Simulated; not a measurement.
The relaxed structure here is a generated cell of BAs: the first start was made by placing the elements on the sites of a structure type, and the end was not matched to a known phase here, so it may be hypothetical. Known forms of BAs include space group No. 216.

A relaxed structure of BAs. Space group Fm-3m (No. 225), rock salt type. These are PBE (plane waves to 420 eV, PAW, scalar-relativistic) values and carry that method's errors.

```xyz
2
Lattice="0.0000 2.3069 2.3069 2.3069 0.0000 2.3069 2.3069 2.3069 0.0000" Properties=species:S:1:pos:R:3 pbc="T T T"
B      0.0000     0.0000     0.0000
As     2.3069     2.3069     2.3069
```

```json
{
 "volume_per_atom": "12.28 Å³",
 "band_gap": "zero (metallic)",
 "Density of states at the Fermi level": "about 0.53 states/eV/atom (0.05 eV Fermi–Dirac broadening, 17×17×17 k-mesh)",
 "shortest_distances": "As–B 2.31 Å; As–As 3.26 Å; B–B 3.26 Å",
 "k-mesh": "17×17×17"
}
```

Band energies at high-symmetry points (eV from the Fermi level; labels of this space group; no spin-orbit coupling), from −5 eV up to 3.4 eV:

| point | energies |
|---|---|
| Γ | -0.03 -0.03 -0.03 |
| X | -3.73 -3.73 -3.40 |
| U | -2.84 -0.56 |
| K | -2.84 -0.56 |
| L | 1.07 1.07 1.32 1.32 |
| W | 3.06 |

No spin polarisation in the result.

The run could not lower the symmetry of its start; a shaken copy of this end point relaxes with PBE to F-43m (No. 216), 0.90 eV/atom lower.
